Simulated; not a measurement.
## NdSi: rattling a relaxed structure

The structure comes from a generated guess, relaxed at this level; another structure or a mixture of phases may lie lower.

Theory: DFT PBE, scalar-relativistic, plane waves, PAW, and for the lanthanide a 4f-in-core norm-conserving potential. Plane waves to 660 eV, a k mesh through Γ of 16×16×16 on the computed 2-atom cell and Gaussian smearing (0.10 eV); no spin polarisation.

The cell below (2 atoms, space group Fm-3m (No. 225)) is relaxed within its symmetry.

```
Nd Si
1.0
     0.00000    3.00870    3.00870
     3.00870    0.00000    3.00870
     3.00870    3.00870    0.00000
Nd Si
1 1
Direct
  0.50000 0.50000 0.50000
  0.00000 0.00000 0.00000
```

For the test a repeat of it with 8 atoms (edges 4.25, 7.37, 7.37 Å) was strained at random (σ = 1.5 % a component), the atoms were moved at random (σ = 0.05 Å), and all was relaxed again on a coarse 6×4×4 mesh (in the run’s order of axes) with 0.20 eV smearing, with no symmetry imposed.

Question: What happens?

Answer: It returns, within 1 meV/atom of the unmoved cell on that mesh and with the same symmetry when read at 0.1 Å (P-1 at 0.01 Å, so small strains and shifts remain). So it is stable against the distortions that fit this cell and that this random move excites. Modes that don't fit the cell aren't tested.

The lanthanide is trivalent by construction, without f bands, f moments or other valences.

Wall-clock times, where recorded: PBE single point (8 atoms), 43 s; PBE cell relaxation (2 runs, 2 to 8 atoms), 46 s to 8.4 min each. They ran on one thread of Intel Xeon at 2.5 GHz (Skylake/Cascade Lake). The times give a sense of scale, and aren't a controlled comparison. The hosts were shared, and the program was a development build.
